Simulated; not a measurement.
Ce:
```
Ce
1.0
    2.92104     0.00000     0.00000
    0.00000     2.92104     0.00000
    0.00000     0.00000     2.92104
Ce
1
Cartesian
  0.00000   0.00000   0.00000
```

Relaxed with PBE.

Question: List the phonon frequencies at the special points (DFPT on a 4×4×4 q-mesh, Fourier-interpolated; PBE (plane waves, PAW)).

Answer: In cm⁻¹.

```json
[
 {"q": "Γ", "frequencies": "0 0 0"},
 {"q": "X", "frequencies": "46i 46 46"},
 {"q": "M", "frequencies": "52i 52i 80"},
 {"q": "R", "frequencies": "63i 63i 63i"}
]
```

Space group Pm-3m (simple cubic). A made-up cell: these elements were put on the sites of a structure type; neither database checked (COD, Materials Project) lists it. It is not the phase usual at ambient conditions (space group No. 225). The PBE relaxation kept the symmetry of its start. At this level the phase is dynamically unstable (imaginary phonons). The workflow began spin-polarised and lost its moments. The 4f shell is in the valence. No Hubbard U is applied. As this level gives no gap, phonon frequencies hold no LO–TO term and depend on the k-mesh and smearing (Fermi–Dirac, 0.1 eV here). Scalar-relativistic: spin–orbit coupling is off unless named, which matters more the heavier the elements.

Potentials: the later of the program's two PAW sets.
